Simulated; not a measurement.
Input:

CuI (zinc blende, space group No. 216), a = b = c = 6.079 Å, α = β = γ = 90.00°; the cell used has 2 atoms.

This is the PBE-relaxed structure.

**Question.** All from plane-wave PAW PBE, unless another level is named. Estimate the electronic dielectric constant ε∞ (DFPT).

**Answer.** 6.37.

**Question.** Next, the Born charges (a third of the trace)?

**Answer.** Cu +1.11, I -1.11 e.

**Question.** What about the Bader charges?

**Answer.** Cu +0.31, I -0.31 e.

**Question.** Give the static dielectric constant ε0 (ions relaxed, cell fixed).

**Answer.** 8.08.

Space group F-43m (zinc blende). The PBE relaxation kept the symmetry of its start; phonons on a q-mesh show no instability. No spin polarisation was allowed. Spin–orbit coupling is left out wherever it is not named.

Potentials: the later of the program's two PAW sets.
